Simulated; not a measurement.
Be$_{2}$Ru (cubic Laves (MgCu2 type)), relaxed with PBEsol (plane waves, PAW): a = b = c = 6.074 Å, α = β = γ = 90.00°.

ΔH_f (eV/atom): -0.33
B₀ by P(V) fit (GPa): 220
K_Hill (GPa): 221
G_Hill (GPa): 142
Θ_D (K): 702

Question: The same phase is relaxed and computed with r²SCAN in the same code. What are the cell and these values now?

Answer: a = b = c = 6.099 Å, α = β = γ = 90.00°.

- ΔH_f (eV/atom): -0.36
- B₀ by P(V) fit (GPa): 219
- K_Hill (GPa): 219
- G_Hill (GPa): 143
- Θ_D (K): 707

Constructed cells (a structure type filled with these elements, in neither database checked): Be2Ru, cubic Laves (MgCu2 type). All cells were relaxed under the symmetry of their starts (and spin orders); stability against distortions was not tested throughout. Named crystals with no word on spin ran without spin polarisation. Scalar-relativistic: spin–orbit coupling is off unless named, which matters more the heavier the elements.

Potentials: the earlier of the program's two PAW sets. The files were generated under PBE; for other functionals the program regenerates the frozen cores, and for LDA and PBEsol the local potential too.

The program is a plane-wave DFT code.

Formation energies count from the lowest solids of the elements computed at the same level, not from gases.
